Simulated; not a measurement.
CuNbSe2:
```xyz
8
Lattice="3.5769 0.0000 0.0000 -1.7885 3.0977 0.0000 0.0000 0.0000 12.6775" Properties=species:S:1:pos:R:3 pbc="T T T"
Se     0.0000     2.0651     7.8668
Nb     0.0000     0.0000     9.5081
Se     0.0000     2.0651    11.1495
Cu     0.0000     0.0000     0.0000
Se     1.7885     1.0326     1.5280
Nb     0.0000     0.0000     3.1694
Se     1.7885     1.0326     4.8107
Cu     0.0000     0.0000     6.3388
```

This is the r²SCAN+D4-relaxed structure.

### Question
All from r²SCAN+D4 in a plane-wave PAW code, unless another level is named. Estimate the Bader charges.

### Answer
Se -0.92, Nb +1.33, Cu +0.51 e.

Space group P6_3/mmc. A made-up cell: these elements were put on the sites of a structure type; neither database checked (COD, Materials Project) lists it. Its standing as an ambient phase is unchecked. Symmetry was held in the r²SCAN+D4 relaxation; its stability against distortions is not shown here. The run is not spin-polarised.

Potentials: the later of the program's two PAW sets.
